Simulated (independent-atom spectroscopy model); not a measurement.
Calculated: angle-resolved photoelectron peak ratio of a uniform film on a substrate, with effective attenuation lengths from TPP-2M inelastic mean free paths (nominal band gaps) corrected for elastic scattering by the single-scattering albedo, Dirac-Hartree-Slater cross sections, magic-angle geometry in the dipole approximation. Angles are from the surface normal. Film AlN (2.93 g/cm³) on Si (2.33 g/cm³), photon energy 1486.7 eV, peaks N 1s (film) and Si 2s (substrate).

Attenuation lengths: 2.34 nm for the film peak in the film, 2.79 nm for the substrate peak in the film and 2.75 nm in the substrate.

Task: The model is R = R∞·[1 − exp(−d/(L_f cos θ))]/exp(−d/(L_s cos θ)), with L_f and L_s the lengths of the film and substrate peaks in the film, and R∞ = 1.376 the ratio of the two bulk signals. How thick is the film?

| emission angle (°) | film/substrate ratio |
| --- | --- |
| 0 | 6.15 |
| 10 | 6.34 |
| 20 | 6.97 |
| 30 | 8.27 |
| 40 | 10.9 |
| 45 | 13.3 |
| 50 | 17.0 |
| 55 | 23.5 |

Result: d = 4.6 nm. At normal emission 1 − exp(−d/L_f) = 0.861 and exp(−d/L_s) = 0.193, which gives R ≈ 6.15.
